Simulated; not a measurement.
AlN:
```cif
data_Al6N6
_chemical_formula_sum 'Al6 N6'
_space_group_name_H-M_alt 'P63mc'
_space_group_IT_number 186
_space_group_name_Hall 'P 6c -2c'
_cell_length_a 3.11818
_cell_length_b 3.11818
_cell_length_c 15.19865
_cell_angle_alpha 90.000
_cell_angle_beta 90.000
_cell_angle_gamma 120.000
loop_
_atom_site_label
_atom_site_type_symbol
_atom_site_symmetry_multiplicity
_atom_site_Wyckoff_symbol
_atom_site_fract_x
_atom_site_fract_y
_atom_site_fract_z
_atom_site_occupancy
Al1 Al 2 a 0.00000 0.00000 0.49964 1
Al2 Al 2 b 0.33333 0.66667 0.33389 1
Al3 Al 2 b 0.33333 0.66667 0.66673 1
N1 N 2 a 0.00000 0.00000 0.37450 1
N2 N 2 b 0.33333 0.66667 0.20803 1
N3 N 2 b 0.66667 0.33333 0.04091 1
```

Relaxed at zero pressure with PBE (plane waves, PAW).

Question: The volume is lowered by 9 % and shape and atoms relax at that volume. What pressure results, and how do the axes share the change?

Answer: 21.8 GPa; a -3.0 %, b -3.0 %, c -3.2 %; the energy rises by 61 meV/atom.

Question: The gap sampled on the k-mesh is 3.80 eV before. And after?

Answer: 3.88 eV.

Question: Give the new structure.

Answer: 
Space group P6₃mc (No. 186); a = b = 3.0233 Å, c = 14.7129 Å, α = β = 90.00°, γ = 120.00°

```json
[
 {"atom": "Al", "site": "2a", "symmetry": "3m.", "x": "0.0000", "y": "0.0000", "z": "0.4997"},
 {"atom": "Al", "site": "2b", "symmetry": "3m.", "x": "0.3333", "y": "0.6667", "z": "0.3340"},
 {"atom": "Al", "site": "2b", "symmetry": "3m.", "x": "0.6667", "y": "0.3333", "z": "0.1668"},
 {"atom": "N", "site": "2a", "symmetry": "3m.", "x": "0.0000", "y": "0.0000", "z": "0.3744"},
 {"atom": "N", "site": "2b", "symmetry": "3m.", "x": "0.3333", "y": "0.6667", "z": "0.2080"},
 {"atom": "N", "site": "2b", "symmetry": "3m.", "x": "0.6667", "y": "0.3333", "z": "0.0409"}
]
```

The phase is kept; no other phase was compared at this pressure.

Space group P6_3mc. A made-up cell: these elements were put on the sites of a structure type. Its sites differ from those of the usual phase in this space group: another stacking or structure type. The PBE relaxation kept the symmetry of its start; phonons on a q-mesh show no instability.

Potentials: the later of the program's two PAW sets.
